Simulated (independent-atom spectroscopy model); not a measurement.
## Angle-resolved photoemission from 0.81 nm ZnSe on SrTiO₃

Calculated: angle-resolved photoelectron peak ratio of a uniform film on a substrate, with effective attenuation lengths from TPP-2M inelastic mean free paths (nominal band gaps) corrected for elastic scattering by the single-scattering albedo, Dirac-Hartree-Slater cross sections, magic-angle geometry in the dipole approximation. Angles are from the surface normal. Film ZnSe (5.17 g/cm³) on SrTiO₃ (5.12 g/cm³), photon energy 9251.7 eV, peaks Se 2s (film) and Ti 1s (substrate).

Attenuation lengths: 9.50 nm for the film peak in the film, 5.73 nm for the substrate peak in the film and 5.83 nm in the substrate.

The ratio is R = R∞·[1 − exp(−d/(L_f cos θ))]/exp(−d/(L_s cos θ)), with L_f and L_s the first two lengths and R∞ = 0.6150 the ratio of the bulk signals, which holds the third.

| emission angle (°) | film/substrate ratio |
| --- | --- |
| 0 | 0.0579 |
| 10 | 0.0589 |
| 20 | 0.0620 |
| 30 | 0.0679 |
| 40 | 0.0779 |
| 45 | 0.0853 |
| 50 | 0.0952 |
| 55 | 0.109 |
